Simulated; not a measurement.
BP (zinc blende), relaxed and computed with several functionals (plane waves, PAW).

```tsv
functional	a (Å)	gap (eV)	ΔH_f (eV/atom)	B₀ by P(V) fit (GPa)	K_Hill (GPa)	G_Hill (GPa)	ε∞	ε0	highest Γ mode, no LO–TO term (cm⁻¹)	electron conductivity mass (mₑ)	Θ_D (K)
LDA	4.491	1.14	-0.45	175	176	169	9.18	9.35	821	0.31	1080
PBE	(withheld)	(withheld)	(withheld)	(withheld)	(withheld)	(withheld)	(withheld)	(withheld)	(withheld)	(withheld)	(withheld)
r²SCAN	4.537	1.41	-0.48	169	169	174	8.74	8.83	818	0.30	1100
```

### Question
Fill in the missing entries.

### Answer

- PBE, a (Å): 4.549
- PBE, gap (eV): 1.25
- PBE, ΔH_f (eV/atom): -0.43
- PBE, B₀ by P(V) fit (GPa): 162
- PBE, K_Hill (GPa): 162
- PBE, G_Hill (GPa): 162
- PBE, ε∞: 9.16
- PBE, ε0: 9.26
- PBE, highest Γ mode, no LO–TO term (cm⁻¹): 800
- PBE, electron conductivity mass (mₑ): 0.31
- PBE, Θ_D (K): 1060

All cells were relaxed under the symmetry of their starts (and spin orders); stability against distortions was not tested throughout.

Potentials: the later of the program's two PAW sets.

The program is a plane-wave DFT code.

Formation energies count from the lowest solids of the elements computed at the same level, not from gases.
